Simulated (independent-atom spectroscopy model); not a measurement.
**X-ray reflectivity of TiSi₂ / InP**

Calculated: specular X-ray reflectivity by Parratt recursion with Névot-Croce roughness and Henke factors; no beam divergence or background; θ is the grazing angle of incidence, not 2θ. Photon energy 8047.8 eV; layers from the top.

| layer | density (g/cm³) | thickness (nm) | roughness of its top (nm) |
| --- | --- | --- | --- |
| TiSi₂ | 3.88 | 17.7 | 0.97 |
| InP | 4.81 | substrate | 0.98 |

(θ (°), log₁₀ R): (0.100, -0.02), (0.150, -0.03), (0.200, -0.04), (0.250, -0.08), (0.300, -0.60), (0.350, -1.20), (0.400, -1.51), (0.450, -2.02), (0.500, -2.32), (0.550, -2.38), (0.600, -2.57), (0.650, -2.91), (0.700, -3.21), (0.750, -3.27), (0.800, -3.35), (0.850, -3.57), (0.900, -3.89), (0.950, -4.09), (1.000, -4.12), (1.050, -4.22), (1.100, -4.47), (1.150, -4.78), (1.200, -4.93), (1.250, -4.97), (1.300, -5.10), (1.350, -5.37), (1.400, -5.67), (1.450, -5.80), (1.500, -5.85), (1.550, -6.00), (1.600, -6.29), (1.650, -6.60), (1.700, -6.72), (1.750, -6.78), (1.800, -6.97), (1.850, -7.28), (1.900, -7.58), (1.950, -7.70), (2.000, -7.79), (2.050, -8.00), (2.100, -8.32), (2.150, -8.63), (2.200, -8.76), (2.250, -8.88)

The reflectivity stays below one half from 0.3° on. Away from its ends the grid shows no minima deeper than 0.02 in log₁₀ R, and log₁₀ R is -8.9 at 2.25°.
